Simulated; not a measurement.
Problem. ZrW2 (cubic Laves (MgCu2 type), space group No. 227) is relaxed with PBE in a plane-wave PAW code. What lattice parameters of the conventional cell result?

Solution. a = 7.654 Å.

Space group Fd-3m (cubic Laves (MgCu2 type)). The workflow started from a Materials Project entry (that database holds measured and hypothetical structures alike); the Crystallography Open Database files this formula in space group No. 227, but the cells were not matched. Its standing as an ambient phase is unchecked. Symmetry was held in the PBE relaxation; of distortions, only those at the zone centre were tested. No spin polarisation was allowed. Spin–orbit coupling is left out wherever it is not named.

Potentials: the later of the program's two PAW sets.
